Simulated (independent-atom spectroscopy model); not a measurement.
## Microprobe k-ratios of Mn₂CuP₂O₈

Material: Mn₂CuP₂O₈, density 3.935 g/cm³ (from a cell in the Crystallography Open Database). Simulated microprobe data: single-scattering Monte Carlo (8000 tracks, Dirac elastic cross sections, Joy-Luo stopping), k-ratios against notional pure-element standards, absorption on the way out, no fluorescence or Coster-Kronig feeding. H to Be give no line. Absorption of lines under 1 keV comes from tables that are poor there, so their k-ratios are uncertain by tens of per cent; lines near an edge of the matrix are ill-defined too.

Beam 20 keV at normal incidence, take-off angle 40°.

| line | mass share (%) | k-ratio | k / mass fraction | escaping fraction | mean depth (nm) |
| --- | --- | --- | --- | --- | --- |
| Mn Kα | 30.2 | 0.271 | 0.90 | 0.97 | 630 |
| Cu Kα | 17.5 | 0.152 | 0.87 | 0.96 | 550 |
| P Kα | 17.1 | 0.123 | 0.72 | 0.63 | 750 |
| O Kα | 35.2 | 0.189 | 0.54 | 0.25 | 820 |

Run: 0.89 s of CPU time on 1 thread of Intel(R) Xeon(R) Processor @ 2.60GHz (shared host), peak memory 0.87 GiB. The time includes the standards where they had not yet been cached.
